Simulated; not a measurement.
CdO (rock salt, space group No. 225), r²SCAN in a plane-wave PAW code, all energies at zero smearing, with the estimated change up to a 700 eV cutoff added, with one set of potentials and settings (totals compare only within such a set). Cell of 2 atoms (1 Cd, 1 O): -8836.741 eV.

```tsv
element	reference phase	E (eV/atom)
Cd	P6_3/mmc, 2 atoms in the cell	-8268.2565
O	C2/m, 4 atoms in the cell, spin-polarised	-566.0346
```

Formation energy per atom, worked out: (-8836.741 − 1×(-8268.2565) − 1×(-566.0346))/2 = -1.225 eV/atom (-118 kJ per mol of atoms), at 0 K, without zero-point energy or fitted corrections.

Space group Fm-3m (rock salt). The cell was relaxed with r²SCAN under the symmetry of its start; phonons on a q-mesh show no instability. The references are the lowest solids computed at this level, not always the standard phases (solids in place of the gases).

Potentials: the earlier of the program's two PAW sets.
